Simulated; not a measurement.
PaZn in the NaTl-type structure

Level of theory: DFT, PBEsol, scalar-relativistic, collinear spin; plane waves to 420 eV with PAW datasets, 8×8×8 k-mesh, Gaussian smearing of 0.05 eV; PAW files: the program's generated set soft_2.

```
Pa Zn
1.0
     0.00000    3.41417    3.41417
     3.41417    0.00000    3.41417
     3.41417    3.41417    0.00000
Pa Zn
2 2
Direct
  0.75000 0.75000 0.75000
  0.50000 0.50000 0.50000
  0.00000 0.00000 0.00000
  0.25000 0.25000 0.25000
```

This is a trial structure made by placing the elements on a prototype's sites, so it needn't be the stable form.

Magnetic state: ferromagnetic, site spin moments Pa 0.20 μB.

The cell is relaxed to zero pressure at this level.

Path: Γ–X–U | K–Γ–L–W–X, with Γ = (0.000, 0.000, 0.000), X = (0.500, 0.000, 0.500), U = (0.625, 0.250, 0.625), K = (0.375, 0.375, 0.750), L = (0.500, 0.500, 0.500), W = (0.500, 0.250, 0.750) in reciprocal vectors of the calculation's cell.

Is it a metal or an insulator, and if it has a gap, where are the band edges on this path?

A metal: bands cross the Fermi level.

Levels between -4 and 4 eV from the Fermi level at the path's named points:
```tsv
point	spin	below E_F (eV)	above E_F (eV)
Γ	up	-1.70 -1.70 -1.70 -1.02 -1.02	0.01 0.14 0.36 0.36 0.36 1.48 1.48 1.48 1.52 1.52 1.52 2.05 2.05 2.05 2.30 2.30 2.30 3.84
Γ	down	-1.65 -1.65 -1.65 -0.94 -0.94	0.14 0.18 0.48 0.48 0.48 1.56 1.56 1.56 1.63 1.63 1.63 2.13 2.13 2.13 2.42 2.42 2.42 3.92
X	up	-1.78 -1.78 -0.30 -0.30 -0.08 -0.08	0.37 0.37 0.43 0.43 1.21 1.21 1.76 1.76 1.82 1.82 2.13 2.13 2.91 2.91
X	down	-1.70 -1.70 -0.20 -0.20	0.01 0.01 0.47 0.47 0.53 0.53 1.31 1.31 1.85 1.85 1.92 1.92 2.24 2.24 2.99 2.99
U and K	up	-2.47 -1.72 -0.58 -0.27 -0.15 -0.12	0.18 0.55 0.59 0.81 1.24 1.32 1.45 1.51 1.63 1.84 2.15 2.80 3.17 3.25 3.65
U and K	down	-2.39 -1.67 -0.47 -0.17 -0.03 -0.01	0.27 0.66 0.70 0.88 1.34 1.43 1.55 1.61 1.73 1.94 2.26 2.89 3.26 3.34 3.74
L	up	-2.62 -2.62 -1.02 -1.02 -0.01	0.15 0.44 0.50 0.92 0.92 0.94 0.94 1.60 1.60 1.98 2.09 2.09 2.23 2.37 3.50
L	down	-2.55 -2.55 -0.92 -0.92	0.07 0.26 0.56 0.60 1.02 1.02 1.03 1.03 1.70 1.70 2.07 2.20 2.20 2.35 2.46 3.56
W	up	-1.88 -1.88 -0.23 -0.23 -0.03 -0.03 0.00 0.00	0.48 0.48 1.39 1.39 1.51 1.51 1.60 1.60 2.78 2.78 2.85 2.85
W	down	-1.82 -1.82 -0.15 -0.15	0.07 0.07 0.11 0.11 0.58 0.58 1.49 1.49 1.61 1.61 1.70 1.70 2.88 2.88 2.96 2.96
```

For elements this heavy, spin–orbit coupling would shift levels and gaps; it isn't included here. Site moments are of spin, integrated over atomic spheres.

Timing: the run behind this (4 atoms in its input, 2 SCF iterations) took 27 s on 4 threads (processor not recorded). The program was a development build.
